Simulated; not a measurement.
SiC (6H polytype), relaxed with LDA (plane waves, PAW): a = b = 3.059 Å, c = 15.011 Å, α = β = 90.00°, γ = 120.00°.

```
Property              Value
--------------------  -----
gap (eV)               1.97
B₀ by P(V) fit (GPa)    230
```

Q: The same phase is relaxed and computed with HSE06 in the same code. What are the cell and these values now?

A: a = b = 3.0736 Å, c = 15.0778 Å, α = β = 90.00°, γ = 120.00°.

gap (eV): 2.92
B₀ by P(V) fit (GPa): 233

6H is one of the common polytypes of SiC at ambient conditions. All cells were relaxed under the symmetry of their starts (and spin orders); stability against distortions was not tested throughout.

Potentials: the later of the program's two PAW sets.

The program is a plane-wave DFT code.
